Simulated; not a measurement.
# A decomposition energy, worked out: Zn2SnO3

The calculation used DFT PBE, scalar-relativistic, plane waves, PAW. Settings: cutoff 420 eV, Γ-centred meshes spaced at most about 0.3 Å⁻¹, and about 0.25 Å⁻¹ or finer for metals (2π included), Gaussian smearing. No spin polarisation.

Formation energies are uncorrected and refer to the elements' standard structures at the same level (O₂ as a molecule). The references include grey tin.

All energies are static (0 K, no zero-point motion). Weakly bound directions are ill-defined at this level, which has no dispersion term (SnO P4/nmm).

A trial structure of Zn2SnO3 (reached from: Dy2Al3Cu type (R-3m); relaxed: space group R-3m (No. 166), a = 5.822 Å, c = 7.895 Å) has a formation energy of -0.874 eV/atom. At its composition the lowest mixture among the elements and 14 reference phases computed alike (others may be missing) consists of these:

| phase | source | ΔE_f (eV/atom) |
| --- | --- | --- |
| SnO (P4/nmm) | COD | -1.261 |
| ZnO (P6_3mc) | COD | -1.424 |

Problem. Write the balanced decomposition and find its energy per atom, per formula unit and per mole of formula units.

Solution. Balancing Zn, Sn and O gives Zn2SnO3 → SnO + 2 ZnO. The left side holds 6 atoms, and the products take 2/6 (SnO) and 4/6 (ZnO) of them. The mixture therefore lies at 2/6 × (-1.261) + 4/6 × (-1.424) = -1.370 eV/atom. The reaction energy is -1.370 − (-0.874) = -0.496 eV/atom. Times 6 atoms that is -2.976 eV per Zn2SnO3, and times 96.485 it is -287 kJ per mole of Zn2SnO3. Decomposition is downhill, so the trial structure is unstable against this mixture.
